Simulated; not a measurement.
hypothetical BAs (rock salt)

```xyz
2
Lattice="0.0000 2.3068 2.3068 2.3068 0.0000 2.3068 2.3068 2.3068 0.0000" Properties=species:S:1:pos:R:3 pbc="T T T"
As     0.0000     0.0000     0.0000
B      2.3068     2.3068     2.3068
```

The slice is a {100} plane (indices of the conventional cell) through the point (0.000, 0.000, 0.000) (fractional), spanned by u = [100] and v = [0 1 -1] in vectors of this cell: u (3.26 Å) and v (3.26 Å, at 90° to u). It covers one period; positions are fractions (u, v).

Calculation: PBE (plane waves to 420 eV, PAW, scalar-relativistic). k mesh 17×17×17. Near the nuclei the fields are pseudised (PAW); where an atom keeps semicore shells as valence, they peak there. BAs was placed on the rocksalt prototype; in this space group it isn't among the measured cells at hand, so it is a hypothetical phase, unless it forms under other conditions; the measured ambient cells at hand have space group No. 216. BAs was relaxed with its symmetry unable to fall.

Q: What is the valence density on the shortest As–B line in this plane (2.31 Å), at its minimum between the atoms?

A: 0.47 e/Å³.

Q: What is the ELF at the density minimum of the shortest As–B line in this plane (2.31 Å)?

A: 0.7.

Q: The ELF has a maximum in the middle third of the As–B line. Where, and how high?

A: 0.77, 1.5 Å from As.

Q: Predict the map of the electron localisation function (ELF) on the slice.

A: 
| v \ u | 0.00 | 0.10 | 0.20 | 0.30 | 0.40 | 0.50 | 0.60 | 0.70 | 0.80 | 0.90 |
|---|---|---|---|---|---|---|---|---|---|---|
| 0.90 | x | x | 0.60 | 0.58 | 0.40 | 0.27 | 0.40 | 0.58 | 0.60 | x |
| 0.75 | 0.60 | 0.62 | 0.67 | 0.73 | 0.71 | 0.66 | 0.71 | 0.73 | 0.67 | 0.62 |
| 0.60 | 0.32 | 0.40 | 0.62 | 0.73 | x | x | x | 0.73 | 0.62 | 0.40 |
| 0.45 | 0.21 | 0.31 | 0.58 | 0.66 | x | x | x | 0.66 | 0.58 | 0.31 |
| 0.30 | 0.55 | 0.58 | 0.68 | 0.77 | 0.73 | 0.62 | 0.73 | 0.77 | 0.68 | 0.58 |
| 0.15 | x | 0.50 | 0.64 | 0.62 | 0.50 | 0.41 | 0.50 | 0.62 | 0.64 | 0.50 |
| 0.00 | x | x | 0.54 | 0.55 | 0.32 | 0.17 | 0.32 | 0.55 | 0.54 | x |

Values: electron localisation function (ELF). Points within 0.5 Å of a nucleus are blanked (x), as the pseudised field means little there.
